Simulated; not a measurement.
An input:

Input:
```yaml
crystal:
  lattice:
    - [4.736556396, 0.0, 0.0]
    - [0.0, 4.736556396, 0.0]
    - [0.0, 0.0, 4.736556396]
  atoms:
    - { symbol: Si, position: [0.1625443249, 0.3374556751, 0.6625443249] }
    - { symbol: Si, position: [0.3374556751, 0.6625443249, 0.1625443249] }
    - { symbol: Si, position: [0.6625443249, 0.1625443249, 0.3374556751] }
    - { symbol: Si, position: [0.8374556751, 0.8374556751, 0.8374556751] }
    - { symbol: Ru, position: [0.8709726951, 0.6290273049, 0.3709726951] }
    - { symbol: Ru, position: [0.6290273049, 0.3709726951, 0.8709726951] }
    - { symbol: Ru, position: [0.3709726951, 0.8709726951, 0.6290273049] }
    - { symbol: Ru, position: [0.1290273049, 0.1290273049, 0.1290273049] }
kpoints:
  mp_grid: { grid: [6, 6, 6] }
  band_path:
    path:
      - [[0.0, 0.0, 0.0], [0.0, 0.5, 0.0], [0.5, 0.5, 0.0], [0.0, 0.0, 0.0], [0.5, 0.5, 0.5], [0.0, 0.5, 0.0]]  # Γ-X-M-Γ-R-X
      - [[0.5, 0.5, 0.5], [0.5, 0.5, 0.0], [0.5, 0.0, 0.0]]  # R-M-X_1
      - [VBM, CBM]
    npoints: 16
basis: { xc_grid: 2 }
hamiltonian:
  xc: pbe
  pseudopotentials: { paw: { folder: ./paw }, kind: paw }
scf:
  n_extra_bands: 16
  convergence: { dr2_threshold: 0.0000000001 }
  occupations: { method: fixed }
checkpoint: { write: static.run }
output:
  forces: true
  stress: true
  eigenvalues: true
  cutoff_correction: 700 eV
  dos:
    e_range: [-15.0, 12.0]
    de: 0.05
    nscf_kmesh: { grid: [9, 9, 9] }
    projected: { site_lists: { cell: [Ru, Si] } }
```

### Question
How many symmetry operations and irreducible k-points will the run report?

### Answer
12 operations, 24 of 216 k-points.

### Question
With a cutoff of 420 eV, how many plane waves at Γ?

### Answer
2103.

It took around 3 core-minutes (rough) on shared server cores.

Space group P2_13. The PBE relaxation kept the symmetry of its start. No spin polarisation was allowed.

Potentials: the earlier of the program's two PAW sets.

The program is a plane-wave DFT code.
